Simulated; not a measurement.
Question: Each is relaxed and computed with r²SCAN (plane waves, PAW). Which is the only one with a gap?
A. ZrSi2, Cmcm (Si on 4c, Si on 4c, Zr on 4c)
B. Na2CrO4, Cmcm (Pearson symbol oS28)
C. Cr3NiP4, Pm (Pearson symbol mP8)
D. TiSi2, Cmcm (Si on 4c, Si on 4c, Ti on 4c)

Answer: B, Na2CrO4, Cmcm (Pearson symbol oS28). Na2CrO4: gap 3.12 eV (direct); TiSi2: metal; Cr3NiP4: metal; ZrSi2: metal. Spin orders computed, not proven ground states: Cr3NiP4, Pm (Pearson symbol mP8) ferrimagnetic. Standing as an ambient phase not checked: Na2CrO4, Cmcm (Pearson symbol oS28); Cr3NiP4, Pm (Pearson symbol mP8). Perhaps ordered models of mixed-site phases: Cr3NiP4, Pm (Pearson symbol mP8). All cells were relaxed under the symmetry of their starts (and spin orders); stability against distortions was not tested throughout. Rows with no word on spin ran without spin polarisation. Scalar-relativistic: spin–orbit coupling is off unless named, which matters more the heavier the elements.

Potentials: the later of the program's two PAW sets.
